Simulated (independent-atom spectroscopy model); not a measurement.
## X-ray reflectivity of V / MgO

Simulated: specular X-ray reflectivity by Parratt recursion with Névot-Croce roughness and Henke factors; no beam divergence or background; θ is the grazing angle of incidence, not 2θ. Photon energy 8047.8 eV; layers from the top.

```
layer  density (g/cm³)  thickness (nm)  roughness of its top (nm)
    V             5.61            6.06                        0.4
  MgO             3.58       substrate                       0.77
```

(θ (°), log₁₀ R): (0.100, -0.03), (0.150, -0.04), (0.200, -0.06), (0.250, -0.10), (0.300, -0.51), (0.350, -0.80), (0.400, -1.04), (0.450, -1.28), (0.500, -1.51), (0.550, -1.75), (0.600, -2.01), (0.650, -2.28), (0.700, -2.55), (0.750, -2.80), (0.800, -2.99), (0.850, -3.10), (0.900, -3.14), (0.950, -3.17), (1.000, -3.19), (1.050, -3.24), (1.100, -3.30), (1.150, -3.39), (1.200, -3.49), (1.250, -3.61), (1.300, -3.75), (1.350, -3.89), (1.400, -4.03), (1.450, -4.15), (1.500, -4.24), (1.550, -4.31), (1.600, -4.36), (1.650, -4.40), (1.700, -4.44), (1.750, -4.49), (1.800, -4.54), (1.850, -4.61), (1.900, -4.69), (1.950, -4.78), (2.000, -4.87), (2.050, -4.96), (2.100, -5.05), (2.150, -5.13), (2.200, -5.21), (2.250, -5.28), (2.300, -5.34), (2.350, -5.40), (2.400, -5.46), (2.450, -5.52), (2.500, -5.59), (2.550, -5.65)

The reflectivity stays below one half from 0.3° on. Away from its ends the grid shows no minima deeper than 0.02 in log₁₀ R, and log₁₀ R is -5.7 at 2.55°.
